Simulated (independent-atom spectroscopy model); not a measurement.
## Ion backscattering of ZnCoF₆

Material: ZnCoF₆, density 4.441 g/cm³ (from a DFT-relaxed cell). Calculated for a thin film: kinematic factor at the mean atomic weight, Rutherford cross section in the laboratory frame with L'Ecuyer screening, area = atoms × cross section. Energy loss, isotope splitting and nuclear resonances are left out, resolution is ideal, and atoms about as light as the ion give no peak.

Conditions: 2 MeV ⁴He ions, scattering angle 170°.

```
energy (keV)  assignment  relative intensity  kinematic factor  cross section (b/sr)
         856           F                49.9            0.4278                0.0974
        1527          Co                80.9            0.7634                 0.947
        1568          Zn               100.0            0.7840                  1.17
```

Question: How do the shares of the listed intensity compare with the atomic fractions?

Answer: Zn: 43.3 % of the intensity, 12.5 % of the atoms; Co: 35.1 % of the intensity, 12.5 % of the atoms; F: 21.6 % of the intensity, 75.0 % of the atoms. The Rutherford cross section grows roughly as Z².
